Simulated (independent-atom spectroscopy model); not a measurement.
Calculated: specular X-ray reflectivity by Parratt recursion with Névot-Croce roughness and Henke factors; no beam divergence or background; θ is the grazing angle of incidence, not 2θ. Photon energy 17479.3 eV (λ = 0.7093 Å).

**Question.** A film of ZrN lies on Si (density 2.33 g/cm³, roughness 0.48 nm). What thickness, density and surface roughness give this curve?

(θ (°), log₁₀ R): (0.100, -0.01), (0.150, -0.34), (0.200, -0.99), (0.250, -2.22), (0.300, -2.51), (0.350, -2.30), (0.400, -2.63), (0.450, -3.45), (0.500, -3.71), (0.550, -3.34), (0.600, -3.47), (0.650, -4.01), (0.700, -4.69), (0.750, -4.23), (0.800, -4.17), (0.850, -4.50), (0.900, -5.20), (0.950, -5.12), (1.000, -4.89), (1.050, -5.04), (1.100, -5.54), (1.150, -5.93), (1.200, -5.65), (1.250, -5.64), (1.300, -5.96), (1.350, -6.48), (1.400, -6.45), (1.450, -6.33), (1.500, -6.50), (1.550, -6.92), (1.600, -7.19), (1.650, -7.09), (1.700, -7.14), (1.750, -7.44), (1.800, -7.81), (1.850, -7.87), (1.900, -7.87), (1.950, -8.06), (2.000, -8.39), (2.050, -8.62), (2.100, -8.66), (2.150, -8.77)

**Answer.** The curve was made with thickness 9.01 nm, density 6.18 g/cm³ and roughness 0.4 nm. In a fit the fringe spacing fixes the thickness, the fringe contrast, and the critical angle where the film's is the higher one, the density, and the decay at high angle the roughness. Three successive clear minima on this grid, from 1.15° to 1.6°, give λ/(2Δsin θ) ≈ 9.0 nm without a refraction correction.
